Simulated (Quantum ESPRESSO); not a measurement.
```yaml
crystal:
  lattice:
    - [3.80344, 0.00000, 0.00000]
    - [0.00000, 3.80344, 0.00000]
    - [0.00000, 0.00000, 5.53636]
  atoms:
    - { symbol: Ba, position: [0.50000, 0.50000, 0.50000] }
    - { symbol: Sr, position: [0.00000, 0.00000, 0.00000] }
    - { symbol: O, position: [0.50000, 0.50000, 0.00000] }
    - { symbol: O, position: [0.00000, 0.00000, 0.50000] }
```
The cell was made here from a computed Materials Project entry: strained by +2 % along the unique axis and by -1 % across it, atoms relaxed (PBE without dispersion, pw.x of a modified build of Quantum ESPRESSO, symmetry kept). The parent is BaSrO2 in P4/mmm; whether this form has been observed was not checked. Stability against distortions was not tested.

A lattice sum over point charges, one formal value an element (Ba +2, Sr +2, O -2), with no Sternheimer factor, costs far less than a self-consistent run. Taken along the main axis of each site's self-consistent tensor, it gives:

```
site         V along that axis, point charges (a.u.)
-----------  ---------------------------------------
Ba (atom 1)                                    0.005
Sr (atom 2)                                    0.005
O1 (atom 3)                                   -0.005
O2 (atom 4)                                   -0.005
```

Task: How do the values of PBE PAW (JTH datasets; density from pw.x of Quantum ESPRESSO, gradients reconstructed from it by a script) compare?

Result: 
```
site  Vzz, PAW (a.u.)  PAW over point charges
----  ---------------  ----------------------
Ba              0.518                     100
Sr              0.222                      45
O1             -0.200                      40
O2              0.399                     -80
```
Along that axis the sign differs on O2.  Cores are frozen. Against all-electron runs on small test molecules, this scheme's |Vzz| missed by −2 to +6 % on O. Ba, Sr had no test against all-electron runs. Spin–orbit coupling is left out, a limit on Ba.
